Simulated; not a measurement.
Unnamed-code input:

Unnamed-code input:
```yaml
crystal:
  lattice:
    - [0.0, 5.378125, 5.378125]
    - [5.378125, 0.0, 5.378125]
    - [5.378125, 5.378125, 0.0]
  atoms:
    - { symbol: Cs, position: [0.25, 0.25, 0.25] }
    - { symbol: Cs, position: [0.75, 0.75, 0.75] }
    - { symbol: Pd, position: [0.0, 0.0, 0.0] }
    - { symbol: Br, position: [0.76794, 0.23206, 0.23206] }
    - { symbol: Br, position: [0.23206, 0.76794, 0.76794] }
    - { symbol: Br, position: [0.23206, 0.76794, 0.23206] }
    - { symbol: Br, position: [0.76794, 0.23206, 0.76794] }
    - { symbol: Br, position: [0.23206, 0.23206, 0.76794] }
    - { symbol: Br, position: [0.76794, 0.76794, 0.23206] }
kpoints:
  mp_grid: { grid: [5, 5, 5] }
hamiltonian:
  xc: r2scan
  pseudopotentials: { kind: paw }
scf:
  occupations: { method: gaussian, width: 0.01 }
relax:
  f_tol: 0.01
  max_steps: 60
  cell: { stress_tol: 0.008 }
output: { eigenvalues: true }
```

Output (shortened):

```
Relaxation: its limit of steps is 60 (relax.max_steps)
Pseudopotentials: kind: paw
Pseudopotential: Cs, paw, valence charge 9
Pseudopotential: Pd, paw, valence charge 18
Pseudopotential: Br, paw, valence charge 7
Functional definition: r2SCAN
Crystal: 9 atoms, lattice volume = 311.116 Å³
Basis set: ecut = 500 eV, 7823 PW (Γ), exchange–correlation on 240×240×240 points (64 copies of the dense FFT grid, shifted against one another)
Bands: 48, of which v1, the nominal top of the filled ones, is band 39 counted from 1 (38 counted from 0)
Symmetry: 48 space group operations
Space group: Fm-3m (ITA 225), of the structure as read, at distance tolerance 6.8e-5 Å
k-points: 10 of 125
PAW frozen core: Cs, regenerated for the run's functional
PAW frozen core: Pd, regenerated for the run's functional
PAW frozen core: Br, regenerated for the run's functional
Initial wavefunctions: pseudopotential atomic-orbital guess
Eigensolver: davidson
Functional: x = r2scan, c = r2scan; τ floored in thin density (d = 2e-4 eV/Å³)
all-band conjugate gradients solve this SCF's bands
SCF 1 converged in 8 iterations: F = -35125.455518 eV  dr2 = 1.41e-8
relax step   1: F+E_penalty+E_count = -35125.45551773 eV  Δ(F+E_penalty+E_count) = +0.000e0 eV  max|allowed force component| = 1.763e-3 eV/Å  Δτ_max = 0.0000 Å  P = +0.049 GPa  Ω = 311.116 Å³  (8 SCF iters, dr2 threshold 1.00e-7 eV, accepted)
density extrapolation: transplant  |δρ|_rms = 3.280e-2 e/Å³  SAD shift = 1.083e-3 e/Å³
Crystal: 9 atoms, lattice volume = 311.745 Å³
Initial density: handed on by an earlier stage of this run
Initial wavefunctions: those handed on with the density
SCF 2 converged in 7 iterations: F = -35125.455538 eV  dr2 = 9.24e-10
relax step   2: F+E_penalty+E_count = -35125.45553792 eV  Δ(F+E_penalty+E_count) = -2.019e-5 eV  max|allowed force component| = 8.202e-4 eV/Å  Δτ_max = 0.0013 Å  P = +0.019 GPa  Ω = 311.745 Å³  energy of the carried Pulay correction = -1.086e-4 eV  (7 SCF …
density extrapolation: transplant  |δρ|_rms = 3.277e-2 e/Å³  SAD shift = 1.022e-3 e/Å³
Crystal: 9 atoms, lattice volume = 312.295 Å³
SCF 3 converged in 7 iterations: F = -35125.455478 eV  dr2 = 5.28e-10
relax step   3: F+E_penalty+E_count = -35125.45547816 eV  Δ(F+E_penalty+E_count) = +5.976e-5 eV  max|allowed force component| = 8.918e-4 eV/Å  Δτ_max = 0.0015 Å  P = +0.002 GPa  Ω = 312.295 Å³  energy of the carried Pulay correction = -2.034e-4 eV  (7 SCF …
Crystal: 9 atoms, lattice volume = 312.295 Å³
Initial wavefunctions: pseudopotential atomic-orbital guess (no wavefunctions were taken with the density)
SCF 4 converged in 7 iterations: F = -35125.455706 eV  dr2 = 2.02e-13
relax step   4: F+E_penalty+E_count = -35125.45570559 eV  Δ(F+E_penalty+E_count) = -2.274e-4 eV  max|allowed force component| = 8.715e-4 eV/Å  Δτ_max = 0.0000 Å  P = +0.002 GPa  Ω = 312.295 Å³  stress off target by 2.29e-3 GPa  SCF on the basis re-selected at …
SCF converged after 7 iterations
Free energy (F): -35125.455706 eV
Harris-Foulkes:  -35125.455706 eV  (|F-HF|=7.28e-12)
Internal energy: -35125.455706 eV  (E = F + TS)
E sigma→0 (E₀):  -35125.455706 eV
Fermi energy:    3.116482 eV
--- Per-component energies (eV) ---
  E_band       = -682.217351
  E_kinetic    = 1598.287975
  E_local      = -6424.977911  (includes V_loc(G=0)·N_el)
  E_nonlocal   = 693.766978
  E_hartree    = 2513.461504
  E_xc         = -1988.548596
  E_vxc        = -1192.939371  (∫ρ·V_xc dr)
  E_paw        = -27578.235799  (= ΣΔE_a)
  E_vpaw       = -448.082330  (= ΣTr[D̂ρ^β])
  E_aug_tail   = 0.000109  (compensation charges beyond the density's cutoff)
  E_vtau       = 64.804179  (kinetic-family band-sum trace: ∫τ·v_τ [+ j·A + Jᵃ·Aᵃ] dr)
  E_ewald      = -3937.908475
  E_core_change = -1.301490  (= ΣΔE_core)
  E_smearing   =  0.000000  (= −TS)
  E_closure    =  0.000000  (closes the sum)
  Σ components = -35125.455706   (vs F -35125.455706, Δ=0.00e0)
--- Forces (eV/Å), atoms counted from 1 ---
  atom   1  Cs     0.00000000     0.00000000     0.00000000
  atom   2  Cs     0.00000000     0.00000000     0.00000000
  atom   3  Pd     0.00000000     0.00000000     0.00000000
  atom   4  Br     0.00087149     0.00000000     0.00000000
  atom   5  Br    -0.00087149     0.00000000     0.00000000
  atom   6  Br     0.00000000     0.00087149     0.00000000
  atom   7  Br     0.00000000    -0.00087149     0.00000000
  atom   8  Br     0.00000000     0.00000000     0.00087149
  atom   9  Br     0.00000000     0.00000000    -0.00087149
  max |Σ_I F_I| component: 1.31e-17 eV/Å
--- Stress (GPa, compression-positive) ---
        0.002286       0.000000       0.000000
        0.000000       0.002286       0.000000
        0.000000       0.000000       0.002286
  P = ⅓ Tr σ = 0.0023 GPa (0.023 kbar)
  The stress holds the Pulay correction. Without it, at fixed plane waves, as pw.x and ABINIT print it: P = -0.0253 GPa
  The stress includes an estimate of the error left by incomplete SCF convergence (largest component 0.0000 GPa).
--- Band table (eV; the first three rows and the last of 10) ---
  k-point 0: bands = ["-84.7329", "-49.5656", "-49.5656", "-49.5656", "-17.2660", "-17.2510", "-11.7024", "-11.1137", "-11.1137", "-11.1137", "-11.0058", "-11.0058", "-3.9328", "-3.9328", "-3.9328", "-3.7995", "-3.7995", "-3.7995", "-1.5395", "-1.4895", …
  k-point 1: bands = ["-84.7329", "-49.5656", "-49.5656", "-49.5656", "-17.2642", "-17.2520", "-11.6850", "-11.1457", "-11.1051", "-11.1051", "-11.0164", "-11.0164", "-3.9061", "-3.9061", "-3.8681", "-3.7970", "-3.7970", "-3.7671", "-1.5209", "-1.5209", …
  k-point 2: bands = ["-84.7329", "-49.5656", "-49.5656", "-49.5656", "-17.2598", "-17.2552", "-11.6519", "-11.2022", "-11.0837", "-11.0837", "-11.0410", "-11.0410", "-3.8514", "-3.8514", "-3.8038", "-3.8038", "-3.7525", "-3.7185", "-1.5676", "-1.5676", …
  k-point 9: bands = ["-84.7329", "-49.5656", "-49.5656", "-49.5656", "-17.2584", "-17.2559", "-11.6330", "-11.1844", "-11.1236", "-11.1068", "-11.0515", "-11.0222", "-3.8063", "-3.7947", "-3.7851", "-3.7514", "-3.7475", "-3.7353", "-1.6721", "-1.5473", …
  band table: 48 of 48 bands, residual norms ≤ 1.0e-3 eV
--- Relaxed structure (3 steps of the walk, 3 accepted, 1 SCFs on fresh bases) ---
  F+E_penalty+E_count = -35125.45570559 eV   max|allowed force component| = 8.715e-4 eV/Å   (the final SCF, on the basis selected at the relaxed cell)
to start a new deck from the relaxed geometry:
  cell:  # Å, volume = 312.2952 Å³
    - [0.0, 5.384909598371771, 5.384909598371771]
    - [5.384909598371771, 0.0, 5.384909598371771]
    - [5.384909598371771, 5.384909598371771, 0.0]
  atoms:
    - { symbol: Cs, position: [0.24999999999999997, 0.24999999999999997, 0.24999999999999997] }
    - { symbol: Cs, position: [0.75, 0.75, 0.75] }
    - { symbol: Pd, position: [0.0, 0.0, 0.0] }
    - { symbol: Br, position: [0.7682052632733349, 0.23179473672666484, 0.23179473672666484] }
    - { symbol: Br, position: [0.23179473672666473, 0.768205263273335, 0.768205263273335] }
    - { symbol: Br, position: [0.23179473672666484, 0.7682052632733349, 0.23179473672666484] }
    - { symbol: Br, position: [0.768205263273335, 0.23179473672666473, 0.768205263273335] }
    - { symbol: Br, position: [0.2317947367266648, 0.2317947367266648, 0.7682052632733349] }
    - { symbol: Br, position: [0.768205263273335, 0.768205263273335, 0.23179473672666473] }
```

Cost: around 2.0 core-minutes (rough) on shared cores.

The first step of the workflow began from a Materials Project structure, measured or hypothetical; the Crystallography Open Database copy checked does not list it. Its standing as an ambient phase is unchecked. Symmetry was held in the r²SCAN relaxation; whether a distortion lowers the energy is not shown. The run is not spin-polarised. Spin–orbit coupling is left out wherever it is not named.

Potentials: the later of the program's two PAW sets.

The unnamed code is a plane-wave DFT program.
